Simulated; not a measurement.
N in its lowest state found on the top face of a (001) slab of Ta2C (P-3m1 (No. 164)), 6 planes, outer planes Ta (top) and Ta (bottom); 1 a cell of 8.44 Å², its atoms last:

```xyz
7
Lattice="3.1223 0.0000 0.0000 -1.5611 2.7040 0.0000 0.0000 0.0000 26.4683" Properties=species:S:1:pos:R:3 pbc="T T T"
Ta    1.5611    0.9013    8.5000
C     0.0000    0.0000    9.7537
Ta    0.0000    1.8026   11.0073
Ta    1.5611    0.9013   13.4586
C     0.0000    0.0000   14.6883
Ta    0.0000    1.8026   16.1204
N     1.5611    0.9013   17.0514
```

Computed with DFT PBE, scalar-relativistic, plane waves, PAW. Plane waves to 420 eV, a k mesh through Γ of 9×9×1 on the computed 7-atom cell and Gaussian smearing (0.10 eV); no spin polarisation. A dipole correction removes the field between periodic images along c.

The clean top face has a work function of 4.77 eV. Adsorption changes the slab's dipole along +c by Δp = -0.0627 e·Å a cell (-0.30 D an adsorbate).

(1) What change of work function does the Helmholtz equation give?

(2) How does that compare with the calculation?

(3) What does the sign say about the electrons?

Spin-orbit coupling is left out, which matters for the bands of heavy elements. Spin polarisation was left out, and a magnetic state may lie lower.

## Answers

(1) A sheet of dipoles makes a step in an electron's potential energy of −e·Δp/(ε0·A), and e/ε0 = 180.95 eV·Å for Δp in e·Å: −180.95 × (-0.0627)/8.44 = +1.34 eV. This is the change of φ(top) − φ(bottom). If the bottom face is unmoved, φ(top) becomes 6.11 eV.

(2) φ(top) changes by +1.41 eV and φ(bottom) by +0.06 eV, so their difference changes by +1.35 eV. The slab is thin enough for the adsorbate to shift the Fermi level against the bottom face too.

(3) The change of dipole points into the surface (negative end outward), so the work function rises. Electrons gather on the vacuum side. Δp also holds the adsorbate's own dipole and the moves of the surface atoms, so it isn't a charge transfer alone.

Wall-clock times, where recorded: PBE relaxation (4 runs, 6 to 7 atoms), 23 s to 1.9 min each on one thread of Intel Xeon 6975P-C (Granite Rapids); PBE single point, 44 s on one thread (processor not recorded); PBE cell relaxation (3 atoms), 67 s on one thread of Intel Xeon Platinum 8488C (Sapphire Rapids). Launch command of the longest: `dft run input.yaml --threads 1 --pin off --max-ram 2560MiB --backend cpu --events-out ev --progress --plain --runs-dir out`. The times give a sense of scale, and aren't a controlled comparison. Some hosts were shared with other jobs. The program was a development build.
